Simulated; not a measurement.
Monolayer Hf₂CO₂ (M2XT2 MXene (fcc sites)-type, P-3m1 in the vacuum cell, 5 atoms) under equal strain ε along x and y, atoms relaxed, plane-wave PAW PBE. Strained cells keep size and symmetry, so buckling is not allowed; words on stability below refer to the unstrained layer.

```
ε (%)  tension xx (N/m)  gap on the k-mesh (eV)
-----  ----------------  ----------------------
-4               -16.34                    0.59
-2                    ?                       ?
0                  0.01                    0.99
2                  6.57                    1.13
4                 12.19                    1.25
```

Fit the shown tensions and predict the withheld one.

A parabola gives σ = -0.01 + 356.4ε + (-1291)ε² N/m, whose slope estimates C11 + C12. At ε = -0.02 that is -7.65 N/m. The run itself gave -7.59 N/m.

Do the same for the gap, with a straight line.

E_g = 0.95 + (8.34)ε eV gives 0.78 eV. The run gave 0.81 eV.

The layer was typed in or built on a layer type; whether it exists free-standing was not checked. The cell was relaxed with PBE under the symmetry of its start; whether a distortion lowers the energy is not shown. No spin polarisation was allowed. Scalar-relativistic: spin–orbit coupling is off unless named, which matters more the heavier the elements.

Potentials: the earlier of the program's two PAW sets.
